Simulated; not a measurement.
Formation energies at 0 K from plane-wave PAW r²SCAN, against the elements in the same set-up, with no fitted corrections:

| phase | ΔH_f (eV/atom) |
|---|---|
| InBi, zinc blende (hypothetical) | -0.085 |
| In5Bi3, I4/mcm (In on 4c, In on 16l, Bi on 4a, Bi on 8h) | 0.037 |

Problem. Is In2Bi, P6_3/mmc (In on 2a, In on 2d, Bi on 2c) stable against these phases and the elements? Estimate its formation energy too.

Solution. Its ΔH_f is 0.029 eV/atom. The lowest competing mixture is 0.67 InBi + 0.33 In (fractions of atoms) at -0.057 eV/atom, so it lies 85 meV/atom above it and would decompose at this level. Experiment disagrees: In2Bi is a known compound, and real InBi is tetragonal (PbO type), a phase not among those listed here. The full set behind this holds at least three quarters of the ordered compounds of these elements in the selection from the Crystallography Open Database that was checked; others could change the result.

All cells were relaxed under the symmetry of their starts (and spin orders); stability against distortions was not tested throughout. Scalar-relativistic: spin–orbit coupling is off unless named, which matters more the heavier the elements.

Potentials: the later of the program's two PAW sets.

Formation energies count from the lowest solids of the elements computed at the same level, not from gases.
